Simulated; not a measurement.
Relaxation of a relaxed AlNi3 cell, doubled along one cell vector, shaken by Gaussian noise of σ = 0.08 Å a coordinate; 8 atoms in the cell, which starts as P1 (No. 1), aP8; a = 4.123 Å, b = 4.449 Å, c = 7.141 Å, α = β = γ = 90.00°. Computed with PBE (plane waves to 420 eV, PAW, scalar-relativistic). Γ-centred k-mesh 9×5×7 on the run's cell (coarser than for final values), Fermi–Dirac smearing 0.05 eV. This is the first round of the run.

The optimiser's lines from the output (shortened; P is positive under compression):

```
relax step   1: F+E_penalty+E_count = -36107.58232873 eV  Δ(F+E_penalty+E_count) = +0.000e0 eV  max|allowed force component| = 2.249e0 eV/Å  Δτ_max = 0.0000 Å  P = +1.480 GPa  Ω = 130.970 Å³  (9 SCF iters, dr2 threshold 1.00e-7 eV, accepted)
relax step   2: F+E_penalty+E_count = -36108.20109898 eV  Δ(F+E_penalty+E_count) = -6.188e-1 eV  max|allowed force component| = 1.233e0 eV/Å  Δτ_max = 0.1906 Å  P = +0.644 GPa  Ω = 129.530 Å³  (9 SCF iters, dr2 threshold 8.00e-7 eV, accepted)
relax step   3: F+E_penalty+E_count = -36108.76025821 eV  Δ(F+E_penalty+E_count) = -5.592e-1 eV  max|allowed force component| = 8.754e-1 eV/Å  Δτ_max = 0.1951 Å  P = +0.078 GPa  Ω = 128.115 Å³  (9 SCF iters, dr2 threshold 8.00e-7 eV, accepted)
relax step   4: F+E_penalty+E_count = -36109.28208119 eV  Δ(F+E_penalty+E_count) = -5.218e-1 eV  max|allowed force component| = 9.017e-1 eV/Å  Δτ_max = 0.1951 Å  P = -0.269 GPa  Ω = 126.554 Å³  (10 SCF iters, dr2 threshold 8.00e-7 eV, accepted)
relax step   5: F+E_penalty+E_count = -36109.85642120 eV  Δ(F+E_penalty+E_count) = -5.743e-1 eV  max|allowed force component| = 8.964e-1 eV/Å  Δτ_max = 0.1952 Å  P = -0.545 GPa  Ω = 124.592 Å³  (11 SCF iters, dr2 threshold 8.00e-7 eV, accepted)
relax step   6: F+E_penalty+E_count = -36110.43868233 eV  Δ(F+E_penalty+E_count) = -5.823e-1 eV  max|allowed force component| = 8.094e-1 eV/Å  Δτ_max = 0.1950 Å  P = -0.715 GPa  Ω = 122.479 Å³  (13 SCF iters, dr2 threshold 8.00e-7 eV, accepted)
relax step   7: F+E_penalty+E_count = -36111.10116168 eV  Δ(F+E_penalty+E_count) = -6.625e-1 eV  max|allowed force component| = 1.021e0 eV/Å  Δτ_max = 0.2000 Å  P = -0.524 GPa  Ω = 119.124 Å³  (12 SCF iters, dr2 threshold 8.00e-7 eV, accepted)
relax step   8: F+E_penalty+E_count = -36111.80543504 eV  Δ(F+E_penalty+E_count) = -7.043e-1 eV  max|allowed force component| = 1.073e0 eV/Å  Δτ_max = 0.1948 Å  P = -0.969 GPa  Ω = 115.562 Å³  (12 SCF iters, dr2 threshold 8.00e-7 eV, accepted)
relax step   9: F+E_penalty+E_count = -36112.40705546 eV  Δ(F+E_penalty+E_count) = -6.016e-1 eV  max|allowed force component| = 1.126e0 eV/Å  Δτ_max = 0.1951 Å  P = -1.303 GPa  Ω = 112.118 Å³  (13 SCF iters, dr2 threshold 8.00e-7 eV, accepted)
relax step  10: F+E_penalty+E_count = -36112.98343943 eV  Δ(F+E_penalty+E_count) = -5.764e-1 eV  max|allowed force component| = 1.151e0 eV/Å  Δτ_max = 0.1951 Å  P = -1.586 GPa  Ω = 108.607 Å³  (10 SCF iters, dr2 threshold 8.00e-7 eV, accepted)
relax step  11: F+E_penalty+E_count = -36113.52675922 eV  Δ(F+E_penalty+E_count) = -5.433e-1 eV  max|allowed force component| = 1.086e0 eV/Å  Δτ_max = 0.1951 Å  P = -1.719 GPa  Ω = 105.150 Å³  (10 SCF iters, dr2 threshold 8.00e-7 eV, accepted)
relax step  12: F+E_penalty+E_count = -36114.00534623 eV  Δ(F+E_penalty+E_count) = -4.786e-1 eV  max|allowed force component| = 9.513e-1 eV/Å  Δτ_max = 0.2000 Å  P = -1.635 GPa  Ω = 102.115 Å³  (9 SCF iters, dr2 threshold 8.00e-7 eV, accepted)
relax step  13: F+E_penalty+E_count = -36114.43367295 eV  Δ(F+E_penalty+E_count) = -4.283e-1 eV  max|allowed force component| = 7.000e-1 eV/Å  Δτ_max = 0.2000 Å  P = -1.641 GPa  Ω = 99.602 Å³  (10 SCF iters, dr2 threshold 8.00e-7 eV, accepted)
relax step  14: F+E_penalty+E_count = -36114.89008253 eV  Δ(F+E_penalty+E_count) = -4.564e-1 eV  max|allowed force component| = 4.680e-1 eV/Å  Δτ_max = 0.2000 Å  P = -1.104 GPa  Ω = 96.626 Å³  (9 SCF iters, dr2 threshold 8.00e-7 eV, accepted)
relax step  15: F+E_penalty+E_count = -36115.40864343 eV  Δ(F+E_penalty+E_count) = -5.186e-1 eV  max|allowed force component| = 6.731e-1 eV/Å  Δτ_max = 0.1927 Å  P = +0.566 GPa  Ω = 93.109 Å³  (9 SCF iters, dr2 threshold 8.00e-7 eV, accepted)
relax step  16: F+E_penalty+E_count = -36115.88348514 eV  Δ(F+E_penalty+E_count) = -4.748e-1 eV  max|allowed force component| = 4.337e-1 eV/Å  Δτ_max = 0.1907 Å  P = +1.324 GPa  Ω = 91.267 Å³  (9 SCF iters, dr2 threshold 8.00e-7 eV, accepted)
relax step  17: F+E_penalty+E_count = -36116.20625380 eV  Δ(F+E_penalty+E_count) = -3.228e-1 eV  max|allowed force component| = 1.961e-1 eV/Å  Δτ_max = 0.0635 Å  P = +0.817 GPa  Ω = 91.067 Å³  (8 SCF iters, dr2 threshold 8.00e-7 eV, accepted)
relax step  18: F+E_penalty+E_count = -36116.30062706 eV  Δ(F+E_penalty+E_count) = -9.437e-2 eV  max|allowed force component| = 1.365e-1 eV/Å  Δτ_max = 0.0197 Å  P = +0.060 GPa  Ω = 91.354 Å³  (8 SCF iters, dr2 threshold 8.00e-7 eV, accepted)
relax step  19: F+E_penalty+E_count = -36116.30646243 eV  Δ(F+E_penalty+E_count) = -5.835e-3 eV  max|allowed force component| = 2.445e-2 eV/Å  Δτ_max = 0.0158 Å  P = -0.087 GPa  Ω = 91.349 Å³  (7 SCF iters, dr2 threshold 8.00e-7 eV, accepted)
relax step  20: F+E_penalty+E_count = -36116.30656477 eV  Δ(F+E_penalty+E_count) = -1.023e-4 eV  max|allowed force component| = 1.244e-3 eV/Å  Δτ_max = 0.0022 Å  P = +0.028 GPa  Ω = 91.300 Å³  (6 SCF iters, dr2 threshold 3.74e-8 eV, accepted)
relax step  21: F+E_penalty+E_count = -36116.30656089 eV  Δ(F+E_penalty+E_count) = +3.875e-6 eV  max|allowed force component| = 1.684e-4 eV/Å  Δτ_max = 0.0001 Å  P = -0.000 GPa  Ω = 91.315 Å³  (6 SCF iters, dr2 threshold 3.17e-9 eV, accepted)
relax step  22: F+E_penalty+E_count = -36116.29689192 eV  Δ(F+E_penalty+E_count) = +9.669e-3 eV  max|allowed force component| = 6.979e-4 eV/Å  Δτ_max = 0.0000 Å  P = -0.022 GPa  Ω = 91.315 Å³  stress off target by 3.69e-2 GPa  SCF on the basis re-selected at this cell (its energy is not comparable with the rows above)  (9 SCF iters)
relax step  23: F+E_penalty+E_count = -36116.29689957 eV  Δ(F+E_penalty+E_count) = -7.642e-6 eV  max|allowed force component| = 3.436e-4 eV/Å  Δτ_max = 0.0001 Å  P = -0.001 GPa  Ω = 91.303 Å³  (6 SCF iters, dr2 threshold 3.40e-9 eV, accepted)
relax step  24: F+E_penalty+E_count = -36116.29689586 eV  Δ(F+E_penalty+E_count) = +3.707e-6 eV  max|allowed force component| = 3.360e-4 eV/Å  Δτ_max = 0.0000 Å  P = -0.000 GPa  Ω = 91.303 Å³  stress off target by 3.02e-3 GPa  SCF on the basis re-selected at this cell (its energy is not comparable with the rows above)  (9 SCF iters)
```

From the first to the last row the energy changes by -1.09 eV/atom and the volume by -30.3 %. The last row is marked as not comparable with the walk above it, whose basis was carried along; it does compare with step 1, since both stand on a basis selected at the nominal cutoff for their own cell.

Later rounds, restarted from the end of this one on a renewed k-mesh, logged 8 more steps and released under 0.01 eV/atom more. The final structure after all rounds: Pmma (No. 51), oP8; a = 3.617 Å, b = 3.445 Å, c = 7.327 Å, α = β = γ = 90.00°. Between re-selections the logged energies stand on a plane-wave basis carried along with the cell. No spin polarisation in the result. A magnetic state may lie lower.

The relaxed structure here is a generated cell of AlNi3: the first start was made by placing the elements on the sites of a structure type, and the end was not matched to a known phase here, so it may be hypothetical. Known forms of AlNi3 include space group No. 221.
